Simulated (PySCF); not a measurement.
A molecule has these computed properties:

| Quantity | Result |
|---|---|
| highest occupied level (M06-2X/def2-TZVPD, PySCF; gas phase, geometry r2SCAN-D4/def2-TZVP) | -10.01 eV |
| orbital gap (M06-2X/def2-TZVPD, PySCF; gas phase, geometry r2SCAN-D4/def2-TZVP) | 8.58 eV |
| dipole moment (r2SCAN/def2-TZVPD, PySCF; gas phase, geometry r2SCAN-D4/def2-TZVP) | 3.10 D |
| orbital gap (r2SCAN/def2-TZVPD, PySCF; gas phase, geometry r2SCAN-D4/def2-TZVP) | 5.43 eV |
| highest occupied level (r2SCAN/def2-TZVPD, PySCF; gas phase, geometry r2SCAN-D4/def2-TZVP) | -7.69 eV |
| mean static polarisability (r2SCAN/def2-TZVPD, PySCF; gas phase, geometry r2SCAN-D4/def2-TZVP) | 37.5 bohr³ |
| dipole moment (M06-2X/def2-TZVPD, PySCF; gas phase, geometry r2SCAN-D4/def2-TZVP) | 3.35 D |
| mean static polarisability (M06-2X/def2-TZVPD, PySCF; gas phase, geometry r2SCAN-D4/def2-TZVP) | 35.8 bohr³ |

Question: Identify it.
(A) H2FIn (SMILES [F][InH2])
(B) CH3BeF (SMILES [CH3][Be][F])
(C) CH3AlF+ (SMILES [CH3][Al+][F])
(D) C2H6In (SMILES [CH3][In][CH3], multiplicity 2)

Answer: A, H2FIn (SMILES [F][InH2]). The others differ: CH3AlF+ (SMILES [CH3][Al+][F]) has highest occupied level -17.44 eV (M06-2X/def2-TZVPD, PySCF; gas phase, geometry ωB97X-D3(BJ)/def2-TZVP) and mean static polarisability 29.8 bohr³ (M06-2X/def2-TZVPD, PySCF; gas phase, geometry ωB97X-D3(BJ)/def2-TZVP); C2H6In (SMILES [CH3][In][CH3], multiplicity 2) has dipole moment 0.20 D (r2SCAN/def2-TZVPD, PySCF; gas phase, geometry PBE0-D3(BJ)/def2-SVP) and mean static polarisability 81.0 bohr³ (r2SCAN/def2-TZVPD, PySCF; gas phase, geometry PBE0-D3(BJ)/def2-SVP); CH3BeF (SMILES [CH3][Be][F]) has dipole moment 1.31 D (r2SCAN/def2-TZVPD, PySCF) and orbital gap 7.62 eV (r2SCAN/def2-TZVPD, PySCF).
